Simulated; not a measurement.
# ZnGe3: what symmetry allows forces and stress to be

```xyz
4
Lattice="4.2224 0.0000 0.0000 0.0000 4.2224 0.0000 0.0000 0.0000 4.2224" Properties=species:S:1:pos:R:3 pbc="T T T"
Zn    0.0000    0.0000    0.0000
Ge    0.0000    2.1112    2.1112
Ge    2.1112    0.0000    2.1112
Ge    2.4862    2.1112    0.0000
```

Method: DFT PBE, scalar-relativistic, plane waves, PAW.

Cutoff 420 eV; k points 10×10×10 on the computed 4-atom cell (Γ-centred); Gaussian smearing, width 0.10 eV; no spin polarisation.

This distorted cell has space group Pmm2, with 4 operations.

Question: Without a calculation: in which directions can each atom feel a force?

Answer: A force must be left unchanged by every operation that keeps its atom in place, so it lies in the space that those operations leave fixed. Atoms that the group maps onto each other feel forces of one size.
| atom | site symmetry | operations at the site | equivalent to atom | allowed force (Cartesian) |
| --- | --- | --- | --- | --- |
| Zn1 | mm2 | 4 | 1 | along (1.00, 0.00, 0.00) |
| Ge2 | mm2 | 4 | 2 | along (1.00, 0.00, 0.00) |
| Ge3 | mm2 | 4 | 3 | along (1.00, 0.00, 0.00) |
| Ge4 | mm2 | 4 | 4 | along (1.00, 0.00, 0.00) |

That leaves 4 independent force components of 12, tied by 1 condition that the forces sum to zero, so 3 remain. A relaxation in this cell that keeps the symmetry moves the atoms in these directions alone.

Question: And the stress tensor?

Answer: It must be invariant under the point group, which leaves 3 independent components: yz, xz, xy vanish.

Question: Do the computed values obey this?

Answer: Yes. Forces (eV/Å):
```
Zn1  0.392  0.000  0.000
Ge2  0.420  0.000  0.000
Ge3 -0.353  0.000  0.000
Ge4 -0.459  0.000  0.000
```

Stress (GPa, compression positive, xx yy zz yz xz xy): 1.07 0.41 0.56 0.00 0.00 0.00. The program imposes the same operations on density, forces and stress, so this confirms the analysis and is no independent test of the calculation.

Timing: the PBE single point behind this (4 atoms in its input) took 25 s on one thread (processor not recorded). Launch command: `dft run input.yaml --threads 1 --pin off --max-ram 1331MiB --backend cpu --events-out ev --progress --plain --runs-dir out`. The program was a development build.
